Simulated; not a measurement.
An input:

Input:
```yaml
crystal:
  lattice:
    - [6.3375152338, 0.0, 0.0]
    - [-3.1687576169, 5.4884491894, 0.0]
    - [0.0, 0.0, 3.9824692174]
  atoms:
    - { symbol: Hf, position: [0.0, 0.5898499522, 0.5] }
    - { symbol: Hf, position: [0.5898499522, 0.0, 0.5] }
    - { symbol: Hf, position: [0.4101500478, 0.4101500478, 0.5] }
    - { symbol: Cu, position: [0.0, 0.0, 0.5] }
    - { symbol: Cu, position: [0.2392420443, 0.0, 0.0] }
    - { symbol: Cu, position: [0.7607579557, 0.7607579557, 0.0] }
    - { symbol: Cu, position: [0.0, 0.2392420443, 0.0] }
    - { symbol: Ge, position: [0.6666666667, 0.3333333333, 0.0] }
    - { symbol: Ge, position: [0.3333333333, 0.6666666667, 0.0] }
kpoints:
  mp_grid: { grid: [8, 8, 10] }
  band_path:
    path:
      - [[0.0, 0.0, 0.0], [0.5, 0.0, 0.0], [0.3333333333, 0.3333333333, 0.0], [0.0, 0.0, 0.0], [0.0, 0.0, 0.5], [0.5, 0.0, 0.5], [0.3333333333, 0.3333333333, 0.5], [0.0, 0.0, 0.5]]  # Γ-M-K-Γ-A-L-H-A
      - [[0.5, 0.0, 0.5], [0.5, 0.0, 0.0]]  # L-M
      - [[0.3333333333, 0.3333333333, 0.5], [0.3333333333, 0.3333333333, 0.0]]  # H-K
    npoints: 12
hamiltonian:
  xc: r2scan
  pseudopotentials: { kind: paw }
scf:
  n_extra_bands: 18
  convergence: { dr2_threshold: 0.0000000001 }
  occupations: { method: gaussian, width: 0.05 }
checkpoint: { write: metal.run }
output:
  forces: true
  stress: true
  eigenvalues: true
  cutoff_correction: 700 eV
  dos:
    e_range: [-15.0, 12.0]
    de: 0.05
    nscf_kmesh: { grid: [12, 12, 16] }
    projected: { site_lists: { cell: [Cu, Ge, Hf] } }
```

Problem. How many symmetry operations and irreducible k-points will the run report?

Solution. 12 operations, 60 of 640 k-points.

Problem. With a cutoff of 500 eV, how many plane waves at Γ?

Solution. 3573.

It took around 20 core-minutes (rough) on shared server cores.

Space group P-62m. The first step of the workflow began from a Materials Project structure, measured or hypothetical; the Crystallography Open Database copy checked does not list it. Its standing as an ambient phase is unchecked. The r²SCAN relaxation kept the symmetry of its start; its stability against distortions is not shown here. The run is not spin-polarised. Scalar-relativistic: spin–orbit coupling is off unless named, which matters more the heavier the elements.

Potentials: the later of the program's two PAW sets.

The program is a plane-wave DFT code.
